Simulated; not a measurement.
Consider the following.

Al₃V:
```
CELL_PARAMETERS angstrom
     -1.87209     1.87209     4.11995
      1.87209    -1.87209     4.11995
      1.87209     1.87209    -4.11995
ATOMIC_POSITIONS crystal
  Al 0.50000 0.50000 0.00000
  Al 0.75000 0.25000 0.50000
  Al 0.25000 0.75000 0.50000
  V  0.00000 0.00000 0.00000
```

This is the r²SCAN-relaxed structure.

Question: All from r²SCAN in a plane-wave PAW code, unless another level is named. Predict the formation energy from the elements (no fitted shifts).

Answer: -0.34 eV/atom.

Question: And the density of states at the Fermi level?

Answer: 0.15 states/eV per atom (mean over ±0.08 eV).

Space group I4/mmm. The first step of the workflow began from a Materials Project structure, measured or hypothetical; the Crystallography Open Database copy checked does not list it. With Al and V taken as one species the cell has the higher symmetry I4/mmm, so it may be an ordered model of a mixed-site phase. Its standing as an ambient phase is unchecked. The r²SCAN relaxation kept the symmetry of its start; whether a distortion lowers the energy is not shown. No spin polarisation was allowed. The references are the lowest solids computed at this level, not always the standard phases.

Potentials: the later of the program's two PAW sets.
